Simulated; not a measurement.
Input and command of a plane-wave DFT calculation:

```yaml
crystal:
  lattice:
    - [15.2507532761, 0.0, 0.0]
    - [0.0, 15.0510778859, 0.0]
    - [0.0, 0.0, 15.0]
  atoms:
    - { symbol: C, position: [0.4777276184, 0.5914453212, 0.5194677697] }
    - { symbol: B, position: [0.5007198021, 0.4913700058, 0.4995913864] }
    - { symbol: C, position: [0.6027285301, 0.4609127365, 0.5032938217] }
    - { symbol: C, position: [0.4270834261, 0.420141533, 0.4792110931] }
    - { symbol: H, position: [0.5086658248, 0.6345776667, 0.4701919994] }
    - { symbol: H, position: [0.4990933851, 0.6107853107, 0.5867022355] }
    - { symbol: H, position: [0.4046817048, 0.6020594785, 0.5153700337] }
    - { symbol: H, position: [0.6393620761, 0.4999070941, 0.4523413331] }
    - { symbol: H, position: [0.6080975396, 0.3888604462, 0.4887274675] }
    - { symbol: H, position: [0.6289306535, 0.4751845034, 0.5702733234] }
    - { symbol: H, position: [0.4383088411, 0.3895409417, 0.4132977645] }
    - { symbol: H, position: [0.4291446009, 0.3654223333, 0.5316121984] }
    - { symbol: H, position: [0.3606379239, 0.4505819637, 0.4828452985] }
  symmetry: { detect: false }
basis:
  ecutwfc: 420
kpoints:
  mp_grid: { grid: [1, 1, 1] }
hamiltonian:
  xc: pbe
scf:
  occupations: { method: gaussian, width: 0.005 }
output:
  forces: true
  eigenvalues: true
relax:
  adjacent_minimum: "off"
  f_tol: 0.01
  max_steps: 120
```

```bash
dft run input.yaml --threads 4 --pin off --max-ram 11264MiB --backend cpu --events-out ev --progress --plain --runs-dir out
```

Processor: Arm Neoverse V2, 4 threads, on a host shared with other jobs.

Estimate time, memory and problem size.

About 75 s on 4 threads of Arm Neoverse V2, with other jobs on the host, peak memory 1.6 GiB. It solves 25 bands at 1 k points (the mesh reduced by the symmetry that the task leaves, which can be less than the crystal's) with about 67307 plane waves, in 124 SCF iterations over 20 ionic steps.
